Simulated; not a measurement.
Relaxed IrO₂ (rutile):

```
CELL_PARAMETERS angstrom
      4.52931     0.00000     0.00000
      0.00000     4.52931     0.00000
      0.00000     0.00000     3.17991
ATOMIC_POSITIONS crystal
  Ir 0.00000 0.00000 0.00000
  Ir 0.50000 0.50000 0.50000
  O  0.30844 0.30844 0.00000
  O  0.80844 0.19156 0.50000
  O  0.19156 0.80844 0.50000
  O  0.69156 0.69156 0.00000
```

These are PBE (plane waves to 420 eV, PAW, scalar-relativistic) values and carry that method's errors. k mesh 8×8×12 (Γ-centred), Fermi-Dirac smearing 0.05 eV. With partly filled bands, energies and forces of such displacements shift with the k mesh and the smearing. IrO2 is run without spin polarisation and with no Hubbard U. IrO2 was relaxed with its symmetry unable to fall. Spin-orbit coupling is left out, though Ir is heavy. The PAW data are the program's earlier set.

One atom of the cell was then moved (with its periodic images), all else fixed, and the forces (eV/Å) came out as:

```json
[
 {"atom": "Ir1", "Fx": "6.485", "Fy": "6.485", "Fz": "0.000"},
 {"atom": "Ir2", "Fx": "-0.672", "Fy": "-0.672", "Fz": "0.000"},
 {"atom": "O3", "Fx": "-0.640", "Fy": "-0.640", "Fz": "0.000"},
 {"atom": "O4", "Fx": "-0.465", "Fy": "-0.756", "Fz": "0.000"},
 {"atom": "O5", "Fx": "-0.756", "Fy": "-0.465", "Fz": "0.000"},
 {"atom": "O6", "Fx": "-3.952", "Fy": "-3.952", "Fz": "0.000"}
]
```

Problem. Which atom was moved, and by which vector (Å)?

Solution. Ir1, by (-0.17, -0.17, 0.00), 0.24 Å in all.

(For displaced atoms, the force is minus the slope of the energy, and its curvature is a force constant, which sets phonon frequencies.)
